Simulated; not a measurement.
A run. Input:

Input:
```yaml
crystal:
  lattice:
    - [3.5679896886, -5.2776567211, 0.0]
    - [3.5679896886, 5.2776567211, 0.0]
    - [0.0, 0.0, 4.7674320114]
  atoms:
    - { symbol: Lu, position: [0.6290828483, 0.3709171517, 0.25] }
    - { symbol: Lu, position: [0.3709171517, 0.6290828483, 0.75] }
    - { symbol: Cd, position: [0.1782800121, 0.8217199879, 0.25] }
    - { symbol: Cd, position: [0.8217199879, 0.1782800121, 0.75] }
    - { symbol: Cd, position: [0.1163624936, 0.3108537695, 0.25] }
    - { symbol: Cd, position: [0.8836375064, 0.6891462305, 0.75] }
    - { symbol: Cd, position: [0.3108537695, 0.1163624936, 0.75] }
    - { symbol: Cd, position: [0.6891462305, 0.8836375064, 0.25] }
kpoints:
  mp_grid: { grid: [7, 7, 9] }
hamiltonian:
  xc: r2scan
  pseudopotentials: { kind: paw }
scf:
  occupations: { method: gaussian, width: 0.1 }
relax:
  f_tol: 0.01
  max_steps: 60
  cell: { stress_tol: 0.008 }
output: { eigenvalues: true }
```

Output (shortened):

```
Pseudopotential: Lu, paw, valence charge 25
Pseudopotential: Cd, paw, valence charge 20
Functional definition: r2SCAN
Crystal: 8 atoms, lattice volume = 179.547 Å³
Basis set: ecut = 500 eV, 4587 PW (Γ), exchange–correlation on 192×192×144 points (64 copies of the dense FFT grid, shifted against one another)
Bands: 102, of which v1, the nominal top of the filled ones, is band 85 counted from 1 (84 counted from 0)
Symmetry: 8 space group operations
Space group: Cmcm (ITA 63), of the structure as read, at distance tolerance 5.6e-5 Å
k-points: 80 of 441
SCF 1 converged in 10 iterations: F = -79098.556545 eV  dr2 = 1.57e-8
relax step   1: F+E_penalty+E_count = -79098.55654536 eV  Δ(F+E_penalty+E_count) = +0.000e0 eV  max|allowed force component| = 2.197e-2 eV/Å  Δτ_max = 0.0000 Å  P = +0.006 GPa  Ω = 179.547 Å³  (10 SCF iters, dr2 threshold 1.00e-7 eV, accepted)
Crystal: 8 atoms, lattice volume = 179.518 Å³
SCF 2 converged in 8 iterations: F = -79098.556653 eV  dr2 = 2.47e-8
relax step   2: F+E_penalty+E_count = -79098.55665271 eV  Δ(F+E_penalty+E_count) = -1.074e-4 eV  max|allowed force component| = 2.282e-2 eV/Å  Δτ_max = 0.0058 Å  P = +0.022 GPa  Ω = 179.518 Å³  energy of the carried Pulay correction = +1.625e-5 eV  (8 SCF …
Crystal: 8 atoms, lattice volume = 179.572 Å³
SCF 3 converged in 8 iterations: F = -79098.556729 eV  dr2 = 4.98e-9
relax step   3: F+E_penalty+E_count = -79098.55672857 eV  Δ(F+E_penalty+E_count) = -7.586e-5 eV  max|allowed force component| = 6.483e-4 eV/Å  Δτ_max = 0.0027 Å  P = -0.001 GPa  Ω = 179.572 Å³  energy of the carried Pulay correction = -1.354e-5 eV  (8 SCF …
Crystal: 8 atoms, lattice volume = 179.564 Å³
Basis set: ecut = 500 eV, 4599 PW (Γ), exchange–correlation on 192×192×144 points (64 copies of the dense FFT grid, shifted against one another)
SCF 4 converged in 9 iterations: F = -79098.556737 eV  dr2 = 1.05e-10
relax step   4: F+E_penalty+E_count = -79098.55673706 eV  Δ(F+E_penalty+E_count) = -8.484e-6 eV  max|allowed force component| = 1.087e-4 eV/Å  Δτ_max = 0.0007 Å  P = +0.005 GPa  Ω = 179.564 Å³  energy of the carried Pulay correction = -8.978e-6 eV  (9 SCF …
Crystal: 8 atoms, lattice volume = 179.564 Å³
SCF 5 converged in 7 iterations: F = -79098.556748 eV  dr2 = 7.53e-13
relax step   5: F+E_penalty+E_count = -79098.55674848 eV  Δ(F+E_penalty+E_count) = -1.143e-5 eV  max|allowed force component| = 1.101e-4 eV/Å  Δτ_max = 0.0000 Å  P = +0.005 GPa  Ω = 179.564 Å³  stress off target by 7.22e-3 GPa  SCF on the basis re-selected at …
SCF converged after 7 iterations
Stability not checked: this state was not tested for a lower state beside it, because too few of the mixer's solves of this state at the end of the SCF gave a …
Free energy (F): -79098.556748 eV
Harris-Foulkes:  -79098.556748 eV  (|F-HF|=0.00e0)
Internal energy: -79098.541162 eV  (E = F + TS)
E sigma→0 (E₀):  -79098.548955 eV
Entropy (-TS):   -0.015586 eV (-1.948 meV/atom)
Fermi energy:    14.988255 eV
--- Per-component energies (eV) ---
  E_band       = -2428.511057
  E_kinetic    = 3870.040167
  E_local      = -30384.032936  (includes V_loc(G=0)·N_el)
  E_nonlocal   = 1331.435182
  E_hartree    = 13650.635730
  E_xc         = -1444.943879
  E_vxc        = -2071.919386  (∫ρ·V_xc dr)
  E_paw        = -39386.834413  (= ΣΔE_a)
  E_vpaw       = -2614.023268  (= ΣTr[D̂ρ^β])
  E_aug_tail   = 0.000061  (compensation charges beyond the density's cutoff)
  E_vtau       = 138.717700  (kinetic-family band-sum trace: ∫τ·v_τ [+ j·A + Jᵃ·Aᵃ] dr)
  E_ewald      = -26732.807495
  E_core_change = -2.033578  (= ΣΔE_core)
  E_smearing   = -0.015586  (= −TS)
  E_closure    =  0.000000  (closes the sum)
  Σ components = -79098.556748   (vs F -79098.556748, Δ=0.00e0)
--- Forces (eV/Å), atoms counted from 1 ---
  atom   1  Lu     0.00000000     0.00008913     0.00000000
  atom   2  Lu     0.00000000    -0.00008913     0.00000000
  atom   3  Cd     0.00000000     0.00004696     0.00000000
  atom   4  Cd     0.00000000    -0.00004696     0.00000000
  atom   5  Cd     0.00007738    -0.00011009     0.00000000
  atom   6  Cd    -0.00007738     0.00011009     0.00000000
  atom   7  Cd     0.00007738     0.00011009     0.00000000
  atom   8  Cd    -0.00007738    -0.00011009     0.00000000
  max |Σ_I F_I| component: 3.46e-18 eV/Å
--- Stress (GPa, compression-positive) ---
        0.001436       0.000000       0.000000
        0.000000       0.005119       0.000000
        0.000000       0.000000       0.007222
  P = ⅓ Tr σ = 0.0046 GPa (0.046 kbar)
--- Band table (eV; the first three rows and the last of 80) ---
  k-point 0: bands = ["-90.8403", "-90.8402", "-90.7665", "-90.7658", "-90.7656", "-90.7649", "-50.9859", "-50.9847", "-50.9764", "-50.9750", "-50.9449", "-50.9447", "-50.9037", "-50.8999", "-50.8999", "-50.8977", "-50.8937", "-50.8937", "-50.8908", …
  k-point 1: bands = ["-90.8403", "-90.8402", "-90.7665", "-90.7658", "-90.7657", "-90.7649", "-50.9859", "-50.9848", "-50.9760", "-50.9749", "-50.9453", "-50.9450", "-50.9030", "-50.9002", "-50.8999", "-50.8977", "-50.8945", "-50.8927", "-50.8914", …
  k-point 2: bands = ["-90.8402", "-90.8402", "-90.7664", "-90.7658", "-90.7657", "-90.7650", "-50.9860", "-50.9851", "-50.9752", "-50.9745", "-50.9464", "-50.9458", "-50.9011", "-50.9010", "-50.9000", "-50.8976", "-50.8950", "-50.8929", "-50.8918", …
  k-point 79: bands = ["-90.8402", "-90.8402", "-90.7662", "-90.7660", "-90.7654", "-90.7653", "-50.9850", "-50.9849", "-50.9738", "-50.9737", "-50.9471", "-50.9469", "-50.9029", "-50.9026", "-50.8988", "-50.8980", "-50.8965", "-50.8955", "-50.8891", …
--- Relaxed structure (4 steps of the walk, 4 accepted, 1 SCFs on fresh bases) ---
  F+E_penalty+E_count = -79098.55674848 eV   max|allowed force component| = 1.101e-4 eV/Å   (the final SCF, on the basis selected at the relaxed cell)
  cell:  # Å, volume = 179.5639 Å³
    - [3.570808133331036, -5.272930425560518, -1.956260967108956e-19]
    - [3.570808133331036, 5.272930425560518, -1.956260967109129e-19]
    - [-2.6138924075499283e-19, 0.0, 4.7683748669810715]
  atoms:
    - { symbol: Lu, position: [0.628722867962866, 0.3712771320371342, 0.25000000000000006] }
    - { symbol: Lu, position: [0.3712771320371342, 0.628722867962866, 0.7500000000000001] }
    - { symbol: Cd, position: [0.1784570249384928, 0.8215429750615074, 0.25000000000000006] }
    - { symbol: Cd, position: [0.8215429750615074, 0.1784570249384928, 0.7500000000000001] }
    - { symbol: Cd, position: [0.11656174344530186, 0.31119405644801307, 0.25000000000000006] }
    - { symbol: Cd, position: [0.8834382565546984, 0.6888059435519872, 0.7500000000000001] }
    - { symbol: Cd, position: [0.31119405644801307, 0.11656174344530186, 0.7500000000000001] }
    - { symbol: Cd, position: [0.6888059435519872, 0.8834382565546984, 0.25000000000000006] }
```

Cost: around 11 core-minutes (rough) on shared cores.

The workflow started from a Materials Project entry (that database holds measured and hypothetical structures alike); the Crystallography Open Database files this formula in space group No. 63, but the cells were not matched. Whether it is the stable phase at ambient conditions was not checked. The r²SCAN relaxation kept the symmetry of its start; its stability against distortions is not shown here. Scalar-relativistic: spin–orbit coupling is off unless named, which matters more the heavier the elements.

Potentials: the later of the program's two PAW sets.

The program is a plane-wave DFT code.
